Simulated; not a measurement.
Monolayer W2CO2 (M2XT2 MXene (hcp sites)-type, P-3m1 in the vacuum cell, 5 atoms) under equal strain ε along x and y, atoms relaxed, r²SCAN+D4 in a plane-wave PAW code. Strained cells keep size and symmetry, so buckling is not allowed; words on stability below refer to the unstrained layer.

| ε (%) | tension xx (N/m) |
|---|---|
| -4 | -30.55 |
| -2 | ? |
| 0 | 0.00 |
| 2 | 11.59 |
| 4 | 20.98 |

**Question.** Fit the shown tensions and predict the withheld one.

**Answer.** A parabola gives σ = -0.04 + 643.8ε + (-2969)ε² N/m, whose slope estimates C11 + C12. At ε = -0.02 that is -14.10 N/m. The run itself gave -13.95 N/m.

The layer was typed in or built on a layer type; whether it exists free-standing was not checked. Symmetry was held in the r²SCAN+D4 relaxation; whether a distortion lowers the energy is not shown. No spin polarisation was allowed. No Hubbard U is applied. Scalar-relativistic: spin–orbit coupling is off unless named, which matters more the heavier the elements.

Potentials: the later of the program's two PAW sets.
